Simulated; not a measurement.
Relaxed VN (rock salt):

```xyz
2
Lattice="0.0000 2.0584 2.0584 2.0584 0.0000 2.0584 2.0584 2.0584 0.0000" Properties=species:S:1:pos:R:3 pbc="T T T"
N      0.0000     0.0000     0.0000
V      2.0584     2.0584     2.0584
```

The numbers are results of PBE (plane waves to 420 eV, PAW, scalar-relativistic), not measurements. k mesh 16×16×16 (Γ-centred), Fermi-Dirac smearing 0.05 eV. With partly filled bands, energies and forces of such displacements shift with the k mesh and the smearing. VN is run without spin polarisation. VN was relaxed with its symmetry unable to fall.

One atom of the cell was then moved (with its periodic images), all else fixed, and the forces (eV/Å) came out as:

| atom | Fx | Fy | Fz |
|---|---|---|---|
| N1 | 0.783 | 0.783 | 0.000 |
| V2 | -0.783 | -0.783 | 0.000 |

With two atoms only their relative shift counts; take N1 as fixed.

Problem. Which atom was moved, and by which vector (Å)?

Solution. V2, by (0.12, 0.12, 0.00), 0.16 Å in all.

(A displaced cell: forces are minus the slopes of the energy, force constants its curvatures, and phonons follow from these.)
